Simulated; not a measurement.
Te2Mo (P6_3/mmc), relaxed with r²SCAN (plane waves, PAW): a = 3.563 Å, b = 3.563 Å, c = 14.739 Å, α = 90.00°, β = 90.00°, γ = 120.00°.

| Quantity | Value |
|---|---|
| gap (eV) | 1.06 |
| ΔH_f (eV/atom) | -0.31 |

The same phase is relaxed and computed with PBE in the same code. What are the cell and these values now?

a = 3.5566 Å, b = 3.5566 Å, c = 15.3367 Å, α = 90.00°, β = 90.00°, γ = 120.00°.

- gap (eV): 0.97
- ΔH_f (eV/atom): -0.27

Weakly bound layers, chains or molecules computed without a dispersion correction, so cells and soft constants are ill determined: Te2Mo, P6_3/mmc (Te on 4f, Mo on 2c) with r²SCAN; Te2Mo, P6_3/mmc (Te on 4f, Mo on 2c) with PBE. All cells were relaxed under the symmetry of their starts (and spin orders); stability against distortions was not tested throughout. Rows with no word on spin ran without spin polarisation. Spin–orbit coupling is left out wherever it is not named.

Potentials: the earlier of the program's two PAW sets.

The program is a plane-wave DFT code.

Formation energies count from the lowest solids of the elements computed at the same level, not from gases.
